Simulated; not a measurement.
Problem. Ti3AlC (anti-perovskite, Pm-3m) is relaxed with PBEsol (plane waves, PAW). What lattice parameters of the conventional cell result?

Solution. a = 4.140 Å.

Problem. Is it a metal or does it have a gap at this level?

Solution. No gap at this level.

The first step of the workflow began from a Materials Project structure, measured or hypothetical; the Crystallography Open Database copy checked does not list it. Whether it is the stable phase at ambient conditions was not checked. Symmetry was held in the PBEsol relaxation; of distortions, only those at the zone centre were tested. No spin polarisation was allowed.

Potentials: the later of the program's two PAW sets.
